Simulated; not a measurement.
This cell of hypothetical ZrSe2 (fluorite) is off equilibrium:

```
ZrSe2
1.0
    0.00000     3.31060     3.31060
    3.31060     0.00000     3.31060
    3.31060     3.31060     0.00000
Zr Se
1 2
Direct
  0.00000   0.00000   0.00000
  0.25000   0.25000   0.25000
  0.75000   0.75000   0.75000
```

Calculation: PBEsol (plane waves to 420 eV, PAW, scalar-relativistic). k mesh 13×13×13 (Γ-centred), Fermi-Dirac smearing 0.05 eV. The energy includes the smearing's −TS. Stress and pressure are positive under compression. ZrSe2 is run without spin polarisation. ZrSe2 was placed on the fluorite prototype; in this space group it isn't among the measured cells at hand, so it is a hypothetical phase, unless it forms under other conditions; the measured ambient cells at hand have space group No. 164. ZrSe2 was relaxed with its symmetry unable to fall.

Question: What is the stress tensor (GPa)?

Answer: 
```
   -4.3      0.0      0.0
    0.0     -4.3      0.0
    0.0      0.0     -4.3
```
The pressure, a third of the trace, is -4.3 GPa.

Question: It is the relaxed cell scaled evenly to V/V₀ = 1.053, atoms relaxed where free. What is its energy relative to the relaxed cell?

Answer: 17 meV/atom.

(Under strain, the slope of the energy per volume gives the stress and its curvature an elastic modulus.)
